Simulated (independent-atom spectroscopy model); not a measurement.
## Electron backscattering and penetration of Ti₅Se₄

Material: Ti₅Se₄, density 5.61 g/cm³ (from a DFT-relaxed cell). Monte Carlo simulation with 6000 electron tracks, free-atom Dirac elastic cross sections and the Joy-Luo stopping power; no straggling, secondaries or channelling.

Beam tilt 30° from the normal.

```tsv
beam (keV)	backscatter coefficient	mean exit energy / beam energy	depth holding 99 % of tracks (nm)	median deposition depth (nm)	radius holding 90 % of exits (nm)
5	0.34	0.69	170	49	100
10	0.35	0.71	510	160	300
50	0.34	0.71	7700	2300	4600
```

Run: 2.3 s of CPU time on 1 thread of Intel(R) Xeon(R) Processor @ 2.60GHz (shared host), peak memory 0.87 GiB.
